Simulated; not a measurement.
Mo2CO2:
```yaml
crystal:
  lattice:
    - [3.07788, 0.00000, 0.00000]
    - [-1.53894, 2.66552, 0.00000]
    - [0.00000, 0.00000, 35.00000]
  atoms:
    - { symbol: O, position: [0.33333, 0.66667, 0.43667] }
    - { symbol: Mo, position: [0.66667, 0.33333, 0.46824] }
    - { symbol: C, position: [0.00000, 0.00000, 0.50000] }
    - { symbol: Mo, position: [0.33333, 0.66667, 0.53176] }
    - { symbol: O, position: [0.66667, 0.33333, 0.56333] }
```
Free-standing layer in the xy plane with vacuum along z and no interaction between images.

Relaxed with r²SCAN+D4.

Task: Tabulate the total density of states from plane-wave PAW r²SCAN+D4.

Result: States/eV per cell of 5 atoms, means over 0.25 eV bins, energy of the bin centre from the Fermi level.

```
E (eV)  total
------  -----
-7.85    1.54
-7.60    2.35
-7.35    2.59
-7.10    2.39
-6.85    6.61
-6.60    2.81
-6.35    3.79
-6.10    5.99
-5.85    3.57
-5.60    3.39
-5.35    2.90
-5.10    4.35
-4.85    4.16
-4.60    5.29
-4.35    3.42
-4.10    3.51
-3.85    2.59
-3.60    1.93
-3.35    1.81
-3.10    3.23
-2.85    0.68
-2.60    0.92
-2.35    1.17
-2.10    1.78
-1.85    2.89
-1.60    1.33
-1.35    1.14
-1.10    1.10
-0.85    1.20
-0.60    1.84
-0.35    2.15
-0.10    1.90
0.15     2.10
0.40     3.10
0.65     4.16
0.90     1.80
1.15     1.24
1.40     7.34
1.65     4.42
1.90     5.24
2.15     5.08
2.40     1.64
2.65     1.39
2.90     1.97
3.15     0.97
3.40     0.69
3.65     0.56
3.90     0.49
4.15     0.43
4.40     0.38
4.65     0.45
```

Space group P-3m1 (M2XT2 MXene (fcc sites)-type). The layer was typed in or built on a layer type; whether it exists free-standing was not checked. Symmetry was held in the r²SCAN+D4 relaxation; whether a distortion lowers the energy is not shown. No spin polarisation was allowed. No Hubbard U is applied. Spin–orbit coupling is left out wherever it is not named.

Potentials: the later of the program's two PAW sets.
